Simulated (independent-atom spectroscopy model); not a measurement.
**X-ray reflectivity of Cr / In / Si**

Model calculation of the specular X-ray reflectivity by Parratt recursion with Névot-Croce roughness and Henke factors; no beam divergence or background; θ is the grazing angle of incidence, not 2θ. Photon energy 6930.3 eV; layers from the top.

```
layer  density (g/cm³)  thickness (nm)  roughness of its top (nm)
   Cr             6.99            1.65                       0.29
   In             6.91            13.6                       0.39
   Si             2.33       substrate                       0.27
```

(θ (°), log₁₀ R): (0.100, -0.03), (0.150, -0.04), (0.200, -0.06), (0.250, -0.09), (0.300, -0.13), (0.350, -0.19), (0.400, -0.33), (0.450, -0.63), (0.500, -1.29), (0.550, -1.69), (0.600, -1.45), (0.650, -1.49), (0.700, -1.77), (0.750, -2.32), (0.800, -2.71), (0.850, -2.34), (0.900, -2.18), (0.950, -2.24), (1.000, -2.51), (1.050, -3.01), (1.100, -3.38), (1.150, -2.98), (1.200, -2.76), (1.250, -2.75), (1.300, -2.94), (1.350, -3.33), (1.400, -3.88), (1.450, -3.63), (1.500, -3.29), (1.550, -3.19), (1.600, -3.27), (1.650, -3.55), (1.700, -4.07), (1.750, -4.31), (1.800, -3.86), (1.850, -3.63), (1.900, -3.60), (1.950, -3.76), (2.000, -4.13), (2.050, -4.73)

The reflectivity stays below one half from 0.4° on. Away from its ends the grid shows 5 minima deeper than 0.02 in log₁₀ R, and log₁₀ R is -4.7 at 2.05°.
